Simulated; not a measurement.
From formation energies to a reaction energy: BiSe3

Theory: DFT PBE, scalar-relativistic, plane waves, PAW. All cells share a 420 eV cutoff and Γ-centred k meshes spaced at most about 0.3 Å⁻¹ (about 0.25 or finer for metals, 2π included). No spin polarisation.

Formation energies are uncorrected and refer to the elements' standard structures at the same level.

Temperature and zero-point effects are left out. No dispersion correction is applied, so the spacing and binding between layers, chains or molecules are poorly described (Bi2Se3 R-3m). Spin–orbit coupling, which can matter for Bi, is left out. The reference form of Se is held partly by dispersion forces, which this level lacks.

A trial structure of BiSe3 (reached from: Cr3Si type (Pm-3n); relaxed: space group Pm-3n (No. 223), a = 5.730 Å) has a formation energy of 0.217 eV/atom. At its composition the lowest mixture among the elements and 7 reference phases computed alike (others may be missing) consists of these:

| phase | source | ΔE_f (eV/atom) |
| --- | --- | --- |
| Se (solid) | element | 0.000 |
| Bi2Se3 (R-3m) | Materials Project | -0.392 |

Task: Write the balanced decomposition and find its energy per atom, per formula unit and per mole of formula units.

Result: Balancing Bi and Se gives 2 BiSe3 → 3 Se + Bi2Se3. The left side holds 8 atoms, and the products take 3/8 (Se) and 5/8 (Bi2Se3) of them. The mixture therefore lies at 3/8 × (0.000) + 5/8 × (-0.392) = -0.245 eV/atom. The reaction energy is -0.245 − (0.217) = -0.462 eV/atom. Times 4 atoms that is -1.848 eV per BiSe3, and times 96.485 it is -178 kJ per mole of BiSe3. Decomposition is downhill, so the trial structure is unstable against this mixture.
